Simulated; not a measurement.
SiO2:
```cif
data_O6Si3
_chemical_formula_sum 'O6 Si3'
_space_group_name_H-M_alt 'P3121'
_space_group_IT_number 152
_space_group_name_Hall 'P 31 2"'
_cell_length_a 4.86652
_cell_length_b 4.86652
_cell_length_c 5.36572
_cell_angle_alpha 90.000
_cell_angle_beta 90.000
_cell_angle_gamma 120.000
loop_
_atom_site_label
_atom_site_type_symbol
_atom_site_symmetry_multiplicity
_atom_site_Wyckoff_symbol
_atom_site_fract_x
_atom_site_fract_y
_atom_site_fract_z
_atom_site_occupancy
O1 O 6 c 0.41117 0.27598 0.22107 1
Si1 Si 3 a 0.53519 0.53519 0.00000 1
```

Relaxed at zero pressure with plane-wave PAW LDA.

### Question
The volume is raised by 9 % and shape and atoms relax at that volume. What pressure results, and how do the axes share the change?

### Answer
-2.3 GPa; a 3.1 %, b 3.1 %, c 2.5 %; the energy rises by 9 meV/atom.

### Question
The gap sampled on the k-mesh is 5.83 eV before. And after?

### Answer
5.56 eV.

### Question
Give the new structure.

### Answer

Space group P3₁21 (No. 152); a = b = 5.0187 Å, c = 5.4992 Å, α = β = 90.00°, γ = 120.00°

```csv
atom,site,symmetry,x,y,z
O,6c,1,0.4173,0.2455,0.1962
Si,3a,.2.,0.5180,0.5180,0.0000
```

The phase is kept; no other phase was compared at this pressure.

Space group P3_121. Both cells were relaxed with LDA under the symmetry of their start. Phonons were computed only for the zero-pressure cell, on a 2×2×2 q-mesh; the interpolated bands dip to 14 cm⁻¹ imaginary close to Γ, so they don't settle the stability of the stretched cell.

Potentials: the later of the program's two PAW sets.
